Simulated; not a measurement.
Au$_{2}$Pt:
```yaml
crystal:
  lattice:
    - [4.59986, 0.00000, 0.00000]
    - [-2.29993, 3.98360, 0.00000]
    - [0.00000, 0.00000, 26.00000]
  atoms:
    - { symbol: Au, position: [0.33333, 0.66667, 0.50000] }
    - { symbol: Au, position: [0.66667, 0.33333, 0.50000] }
    - { symbol: Pt, position: [0.00000, 0.00000, 0.50000] }
```
The layer is periodic in x and y and isolated along z.

Relaxed with r²SCAN+D4.

Problem. All from r²SCAN+D4 in a plane-wave PAW code, unless another level is named. Give the electronic character.

Solution. metallic.

Problem. And the work function?

Solution. 6.12 eV.

Space group P6/mmm. The layer was typed in or built on a layer type; whether it exists free-standing was not checked. It is flat by the symmetry kept. Symmetry was held in the r²SCAN+D4 relaxation; whether a distortion lowers the energy is not shown. No spin polarisation was allowed. The pairwise dispersion correction was not fitted to metals. Scalar-relativistic: spin–orbit coupling is off unless named, which matters more the heavier the elements.

Potentials: the later of the program's two PAW sets.
